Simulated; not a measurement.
BN (space group P6_3/mmc)

```
CELL_PARAMETERS angstrom
      2.51214     0.00000     0.00000
     -1.25607     2.17558     0.00000
      0.00000     0.00000     8.49576
ATOMIC_POSITIONS crystal
  B  0.33333 0.66667 0.25000
  B  0.66667 0.33333 0.75000
  N  0.33333 0.66667 0.75000
  N  0.66667 0.33333 0.25000
```

Equation-of-state scan: isotropic scaling of the cell above, V₀ being its volume. Symmetry pins the atoms to their sites. This is layered BN, and PBE without a dispersion correction hardly binds the layers and sets them too far apart. As c/a is held, P is the mean of a very uneven stress (at V/V₀ = 0.900, 35.3 GPa in the plane and 0.1 GPa across it), so the curve shows the stiffness of the sheets, not the crystal's response to hydrostatic pressure.

Level of theory: PBE (plane waves to 420 eV, PAW, scalar-relativistic). k mesh 15×15×4 (Γ-centred), Fermi-Dirac smearing 0.05 eV. E stands for the smeared free energy. Compression counts positive. BN was relaxed with its symmetry unable to fall. The relaxation of BN began in Pnma and ended in this group. ΔE is measured from the relaxed starting cell.

```tsv
V/V₀	ΔE (eV/atom)	P (GPa)
0.900	0.0788	23.6
0.920	?	17.9
0.940	0.0266	12.8
0.960	0.0114	8.1
0.980	?	3.9
1.000	0.0000	0.0
1.020	?	-3.5
1.040	0.0101	-6.8
1.060	?	-9.7
1.080	0.0382	-12.4
1.100	0.0580	-14.9
```

Fill in the missing entries.


- 0.920, ΔE (eV/atom): 0.0488
- 0.980, ΔE (eV/atom): 0.0028
- 1.020, ΔE (eV/atom): 0.0026
- 1.060, ΔE (eV/atom): 0.0221

(A scan under strain: stresses follow from slopes of the energy per volume, elastic moduli from its curvatures.)
